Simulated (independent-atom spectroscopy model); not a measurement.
Model calculation of the angle-resolved photoelectron peak ratio of a uniform film on a substrate, with effective attenuation lengths from TPP-2M inelastic mean free paths (nominal band gaps) corrected for elastic scattering by the single-scattering albedo, Dirac-Hartree-Slater cross sections, magic-angle geometry in the dipole approximation. Angles are from the surface normal. Film Ga₂O₃ (5.36 g/cm³) on SiO₂ (2.2 g/cm³), photon energy 1486.7 eV, peaks Ga 2p3/2 (film) and Si 2s (substrate).

Attenuation lengths: 0.744 nm for the film peak in the film, 2.11 nm for the substrate peak in the film and 3.46 nm in the substrate.

Question: The model is R = R∞·[1 − exp(−d/(L_f cos θ))]/exp(−d/(L_s cos θ)), with L_f and L_s the lengths of the film and substrate peaks in the film, and R∞ = 7.486 the ratio of the two bulk signals. How thick is the film?

```
emission angle (°)  film/substrate ratio
                 0                  17.0
                10                  17.3
                20                  18.2
                30                  20.1
                40                  23.4
                45                  26.1
                50                  29.9
                55                  35.6
```

Answer: d = 1.9 nm. At normal emission 1 − exp(−d/L_f) = 0.922 and exp(−d/L_s) = 0.406, which gives R ≈ 17.0.
